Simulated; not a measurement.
A starting guess for TaAg:

```
CELL_PARAMETERS angstrom
      2.88634     0.00000     0.00000
      0.00000     2.88634     0.00000
      0.00000     0.00000     4.00026
ATOMIC_POSITIONS crystal
  Ag 0.00000 0.00000 0.00000
  Ta 0.50000 0.50000 0.50000
```

Task: What pressure does plane-wave PAW PBE find here?

Result: 10.6 GPa.

Task: Cell and atoms are relaxed under the start's symmetry. What changes?

Result: The volume grows by 5.9 % and the energy changes by -65 meV/atom; space group P4/mmm. Structure at the end of this first relaxation, on a coarse k-mesh:
```
CELL_PARAMETERS angstrom
      2.84039     0.00000     0.00000
      0.00000     2.84039     0.00000
      0.00000     0.00000     4.37419
ATOMIC_POSITIONS crystal
  Ag 0.00000 0.00000 0.00000
  Ta 0.50000 0.50000 0.50000
```

The start of the workflow was typed in or built on a structure type; neither database checked (COD, Materials Project) lists it. Its standing as an ambient phase is unchecked. The cell was relaxed with PBE under the symmetry of its start; whether a distortion lowers the energy is not shown. No spin polarisation was allowed. Its formation energy is positive at this level, so the cell may be metastable or incomplete. Spin–orbit coupling is left out wherever it is not named.

Potentials: the earlier of the program's two PAW sets.
